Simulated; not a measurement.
A starting guess for Zr:

```yaml
crystal:
  lattice:
    - [3.23000, 0.00000, 0.00000]
    - [-1.61500, 2.79726, 0.00000]
    - [0.00000, 0.00000, 5.14539]
  atoms:
    - { symbol: Zr, position: [0.33333, 0.66667, 0.75000] }
    - { symbol: Zr, position: [0.66667, 0.33333, 0.25000] }
```

### Question
What pressure does the unnamed program at the r²SCAN+D4 level (PAW) find here?

### Answer
0.7 GPa.

### Question
Cell and atoms are relaxed under the start's symmetry. What changes?

### Answer
The volume grows by 0.7 % and the energy changes by 0 meV/atom; space group P6_3/mmc. Structure at the end of this first relaxation, on a coarse k-mesh:
```yaml
crystal:
  lattice:
    - [3.23957, 0.00000, 0.00000]
    - [-1.61978, 2.80555, 0.00000]
    - [0.00000, 0.00000, 5.15209]
  atoms:
    - { symbol: Zr, position: [0.33333, 0.66667, 0.75000] }
    - { symbol: Zr, position: [0.66667, 0.33333, 0.25000] }
```

The cell was relaxed with r²SCAN+D4 under the symmetry of its start. The run is not spin-polarised. The pairwise dispersion correction was not fitted to metals.

Potentials: the later of the program's two PAW sets.
